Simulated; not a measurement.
Two runs on SiW

The cell was built from the CsCl type and relaxed in the same program; it needn't be a known or the stable phase. The listed cell was then made from it by scaling, straining or moving an atom.

First run: DFT, PBE, all-electron PAW with datasets made for the crystal, scalar-relativistic.

Command: `dft run input.yaml --threads 1 --pin off --max-ram 2048MiB --backend cpu --events-out ev --progress --plain --runs-dir out` The run took 10 s on 1 thread of Arm Neoverse V2, with other jobs on the host, peak memory 0.51 GiB.

```yaml
crystal:
  lattice:
    - [3.1029508227, 0.0, 0.0]
    - [0.0, 3.1029508227, 0.0]
    - [0.0, 0.0, 3.0570944066]
  atoms:
    - { symbol: W, position: [0.0, 0.0, 0.0] }
    - { symbol: Si, position: [0.5, 0.5, 0.5] }
kpoints:
  mp_grid: { grid: [11, 11, 11] }
scf:
  occupations: { method: fermi_dirac, width: 0.03 }
hamiltonian:
  xc: pbe
  pseudopotentials: { kind: all_electron, datasets: crystal }
output:
  forces: true
  stress: true
  eigenvalues: true
  efg: { contact_densities: true }
```

Result: converged; pressure -6.18 GPa; no gap on the k mesh; 9 SCF iterations.

Spin–orbit coupling is left out, though it moves levels of the heavy atoms by tenths of an eV or more.

The input is then changed:

```diff
@@ -8,5 +8,5 @@
     - { symbol: Si, position: [0.5, 0.5, 0.5] }
 kpoints:
-  mp_grid: { grid: [11, 11, 11] }
+  mp_grid: { grid: [6, 6, 6] }
 scf:
   occupations: { method: fermi_dirac, width: 0.03 }
```

What does the second run give?

It converged; energy at zero smearing +42.1 meV/atom from the first run; pressure -5.10 GPa; no gap on the k mesh; 10 SCF iterations.
